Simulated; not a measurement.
The relaxed structure here is a generated cell of MgB2: the first start was made by a random draw of sites in a space group, and the end was not matched to a known phase here, so it may be hypothetical. Known forms of MgB2 include space group No. 191.

The end point of a relaxation of MgB2. These are PBEsol (plane waves to 420 eV, PAW, scalar-relativistic) values and carry that method's errors.

```cif
data_B4Mg2
_chemical_formula_sum 'B4 Mg2'
_space_group_name_H-M_alt 'P 1'
_space_group_IT_number 1
_cell_length_a 5.96673
_cell_length_b 5.96673
_cell_length_c 5.96673
_cell_angle_alpha 145.696
_cell_angle_beta 145.696
_cell_angle_gamma 49.299
loop_
_space_group_symop_operation_xyz
  'x, y, z'
loop_
_atom_site_label
_atom_site_type_symbol
_atom_site_fract_x
_atom_site_fract_y
_atom_site_fract_z
_atom_site_occupancy
B1 B 0.67333 0.17333 0.84665 1
B2 B 0.32667 0.82667 0.15335 1
B3 B 0.82667 0.67333 0.50000 1
B4 B 0.17333 0.32667 0.50000 1
Mg1 Mg 0.75000 0.25000 0.50000 1
Mg2 Mg 0.25000 0.75000 0.50000 1
```

Find the space group and the Wyckoff positions (tolerance 0.01 Å).

Space group I4/mcm (No. 140); a = b = 3.519 Å, c = 10.846 Å, α = β = γ = 90.00°

```csv
atom,site,symmetry,x,y,z
B,8h,m.2m,0.3267,0.1733,0.0000
Mg,4b,-42m,0.0000,0.5000,0.2500
```

Give the shortest distances between elements (the closest pairs, up to four, under 3.6 Å).

B–B 1.73 Å; Mg–Mg 2.49 Å; B–Mg 2.85 Å.

- Volume per atom: 11.19 Å³
- Band gap: no gap (metallic)
- Density of states at the Fermi level: about 0.33 states/eV/atom (0.05 eV Fermi–Dirac broadening, 19×19×19 k-mesh)

No spin polarisation in the result.

The run could not lose the symmetry of its start: the end is stationary, and may be a saddle point rather than a minimum.
